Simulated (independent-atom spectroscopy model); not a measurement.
## NaTiO₂: microprobe k-ratios

Material: NaTiO₂, density 4.025 g/cm³ (from a DFT-relaxed cell). Simulated microprobe data: single-scattering Monte Carlo (8000 tracks, Dirac elastic cross sections, Joy-Luo stopping), k-ratios against notional pure-element standards, absorption on the way out, no fluorescence or Coster-Kronig feeding. H to Be give no line. Absorption of lines under 1 keV comes from tables that are poor there, so their k-ratios are uncertain by tens of per cent; lines near an edge of the matrix are ill-defined too.

Beam 20 keV at normal incidence, take-off angle 40°.

```
 line  mass share (%)  k-ratio  k / mass fraction  escaping fraction  mean depth (nm)
Na Kα            22.4   0.0750               0.34               0.24              800
Ti Kα            46.6    0.425               0.91               0.96              680
 O Kα            31.1   0.0494               0.16               0.07              830
```

Run: 0.81 s of CPU time on 1 thread of Intel(R) Xeon(R) Processor @ 2.60GHz (shared host), peak memory 0.87 GiB. The time includes the standards where they had not yet been cached.
